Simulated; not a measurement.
The relaxed structure here is a generated cell of Se: the first start was made by placing the elements on the sites of a structure type, and the end was not matched to a known phase here, so it may be hypothetical. Known forms of Se include space group No. 152.

One stationary structure of Se. The numbers are results of PBE (plane waves to 420 eV, PAW, scalar-relativistic), not measurements.

```xyz
2
Lattice="-2.8659 2.8659 1.3758 2.8659 -2.8659 1.3758 2.8659 2.8659 -1.3758" Properties=species:S:1:pos:R:3 pbc="T T T"
Se     0.0000     2.8659     0.6879
Se     0.0000     0.0000     0.0000
```

Question: Determine the symmetry and give the standard cell with its independent sites.

Answer: Space group I4₁/amd, origin choice 1 (No. 141); a = b = 5.7318 Å, c = 2.7517 Å, α = β = γ = 90.00°

```csv
atom,site,symmetry,x,y,z
Se,4a,-4m2,0.0000,0.0000,0.0000
```

This is the AFLOW prototype A_tI4_141_a (A5, as in Sn).

Question: Give the shortest distances between elements (the closest pairs, up to four, under 3.6 Å).

Answer: Se–Se 2.75 Å.

```yaml
volume_per_atom: 22.60 Å³
density: 5.80 g/cm³
band_gap: no gap (metallic)
Density of states at the Fermi level: about 0.65 states/eV/atom (0.05 eV Fermi–Dirac broadening, 19×19×19 k-mesh)
```

No spin polarisation in the result.

The run could not lower the symmetry of its start; a shaken copy of this end point relaxes with PBE to P4/mmm (No. 123) at a tolerance of 0.01 Å, Pm-3m (No. 221) at 0.1 Å, 0.21 eV/atom lower.
